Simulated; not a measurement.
MoN: computed property card

MoN:
Space group P6₃mc (No. 186); a = 5.7501 Å, b = 5.7501 Å, c = 5.6550 Å, α = 90.00°, β = 90.00°, γ = 120.00°

```
atom  site  symmetry       x       y       z
----  ----  --------  ------  ------  ------
Mo      6c       .m.  0.5117  0.0233  0.4928
Mo      2a       3m.  0.0000  0.0000  0.4850
N       6c       .m.  0.1665  0.3330  0.2475
N       2b       3m.  0.6667  0.3333  0.2211
```

Space group P6_3mc (No. 186); conventional cell a = b = 5.7501 Å, c = 5.6550 Å, α = β = 90.00°, γ = 120.00°.

Method: PBE (plane waves, PAW). Structure relaxed to zero pressure with the same functional. Other levels are named where they apply.

### Cell and energy

Volume per atom: 10.12 Å³
Density: 9.02 g/cm³
Formation energy from the elements (no fitted shifts): -391 meV/atom

### Electronic structure

- Electronic character = metallic (no gap)
- Density of states at the Fermi level = 0.34 states/eV per atom (mean over ±0.08 eV)

The first step of the workflow began from a Materials Project structure, measured or hypothetical; the Crystallography Open Database files this formula in space group No. 186, but the cells were not matched. Whether it is the stable phase at ambient conditions was not checked. Symmetry was held in the PBE relaxation; its stability against distortions is not shown here. No spin polarisation was allowed. The references are the lowest solids computed at this level, not always the standard phases (solids in place of the gases). Scalar-relativistic: spin–orbit coupling is off unless named, which matters more the heavier the elements.

Potentials: the earlier of the program's two PAW sets.
